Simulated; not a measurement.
Ni₃Sn₄ in space group C2/m (No. 12; Ni on 2a, Ni on 4i, Sn on 4i, Sn on 4i) at seven volumes, PBEsol (plane waves, PAW), shape and atoms relaxed at each. One row is withheld.

| V (Å³/atom) | P (GPa) |
|---|---|
| 15.888 | 13.68 |
| 16.412 | 8.27 |
| 16.936 | 3.76 |
| 17.459 | 0.00 |
| 17.983 | -3.13 |
| 18.507 | -5.74 |
| 19.031 | ? |

Problem. Fit the shown pressures and predict the withheld one.

Solution. Third-order Birch–Murnaghan: P = (3/2)B₀(x^(7/2) − x^(5/2))[1 + (3/4)(B′ − 4)(x − 1)] with x = (V₀/V)^(2/3). Least squares on the six rows gives V₀ = 17.460 Å³/atom, B₀ = 114.2 GPa, B′ = 5.06. At V = 19.031, x = 0.9442 and P = -7.92 GPa. The run itself gave -7.90 GPa.

The first step of the workflow began from a Materials Project structure, measured or hypothetical; the Crystallography Open Database files this formula in space group No. 12, but the cells were not matched. Its standing as an ambient phase is unchecked. The cell was relaxed with PBEsol under the symmetry of its start; its stability against distortions is not shown here. No spin polarisation was allowed. The program gave a warning on the electronic state, which may not be the lowest. Scalar-relativistic: spin–orbit coupling is off unless named, which matters more the heavier the elements.

Potentials: the earlier of the program's two PAW sets. The files were generated under PBE; for other functionals the program regenerates the frozen cores, and for LDA and PBEsol the local potential too.
